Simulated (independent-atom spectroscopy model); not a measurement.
# ThCl₄: ion backscattering

Material: ThCl₄, density 4.619 g/cm³ (from a cell in the Crystallography Open Database). Calculated for a thin film: kinematic factor at the mean atomic weight, Rutherford cross section in the laboratory frame with L'Ecuyer screening, area = atoms × cross section. Energy loss, isotope splitting and nuclear resonances are left out, resolution is ideal, and atoms about as light as the ion give no peak.

Input settings:

```yaml
task: "rbs"
elements: ["Th", "Cl"]
counts: [1, 4]
density: 4.619   # g/cm^3
ion: "He"
ion_energy: 2.0   # MeV
scattering_angle: 120   # deg
```

Conditions: 2 MeV ⁴He ions, scattering angle 120°.

```
energy (keV)  assignment  relative intensity  kinematic factor  cross section (b/sr)
        1423          Cl                14.3            0.7115                 0.655
        1899          Th               100.0            0.9496                  18.3
```

Task: How do the shares of the listed intensity compare with the atomic fractions?

Result: Th: 87.5 % of the intensity, 20.0 % of the atoms; Cl: 12.5 % of the intensity, 80.0 % of the atoms. The Rutherford cross section grows roughly as Z².
